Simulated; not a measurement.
The cell whose phonons are given is a generated cell of Ti: the first start was made by placing the elements on the sites of a structure type, and the end was not matched to a known phase here, so it may be hypothetical. Known forms of Ti include space group No. 194.

Phonons of a relaxed structure of Ti by density-functional perturbation theory (low response-accuracy setting, no LO–TO term) at Γ and zone-boundary points with q components 0 or ½ of the primitive reciprocal vectors. All values below come from PBE (plane waves to 420 eV, PAW, scalar-relativistic). Γ-centred k-mesh 22×22×22, Fermi–Dirac smearing 0.05 eV. The values are rounded to 5 cm⁻¹; in metals and narrow-gap cells they move by 10 % and more with mesh and smearing.

```yaml
crystal:
  lattice:
    - [-1.70713, 1.70713, 1.48032]
    - [1.70713, -1.70713, 1.48032]
    - [1.70713, 1.70713, -1.48032]
  atoms:
    - { symbol: Ti, position: [0.00000, 0.00000, 0.00000] }
```

Space group I4/mmm (No. 139), AFLOW prototype A_tI2_139_a (A_a).

Task: Are there soft modes? Where, and how strong?

Result: It is dynamically unstable: imaginary modes at N (½, 0, 0) (105i cm⁻¹), X (½, ½, 0) (130i cm⁻¹).

Task: Give the phonon wavenumbers.

Result: 
```csv
q,wavenumbers (cm⁻¹; i marks imaginary)
Γ,0 (×3)
"N (½, 0, 0)","105i, 125, 190"
"X (½, ½, 0)","130i, 105, 120"
"M (½, ½, ½)","215 (×2), 220"
```

No spin polarisation in the result.
